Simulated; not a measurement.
In the unnamed program at the PBEsol level (PAW), B in the cubic phase (I4_132; B on 8a) relaxes to a = 4.633 Å. B has 3 nearest neighbours from 1.64 Å (trigonal planar).

It is gapped at this level: 1.41 eV (indirect). The valence maximum lies on the P–H line, 17 % of the way from P and the conduction minimum on the Γ–P line, 21 % of the way from Γ (8 equivalent valleys). The screened hybrid HSE06 puts the gap at 2.42 eV. The electron mass is 0.56, 0.56, 2.7 mₑ (principal values). The hole mass is 0.54, 0.54, 1.1 mₑ (principal values).

The bulk modulus is 110 GPa. The relaxed-ion elastic constants in GPa are C11 = 141, C12 = 94.1, C44 = 22.9. The elastic constants imply a Debye temperature near 584 K. Perturbation theory gives ε∞ = 8.46. The phonon dispersion is unstable, down to 27i cm⁻¹. The highest mode at Γ lies at 132.3 meV.

The start of the workflow was typed in or built on a structure type; neither database checked (COD, Materials Project) lists it. It is not the phase usual at ambient conditions (space group No. 166). The PBEsol relaxation kept the symmetry of its start; phonons on a q-mesh show weakly imaginary modes.

Potentials: the earlier of the program's two PAW sets. The files were generated under PBE; for other functionals the program regenerates the frozen cores, and for LDA and PBEsol the local potential too.
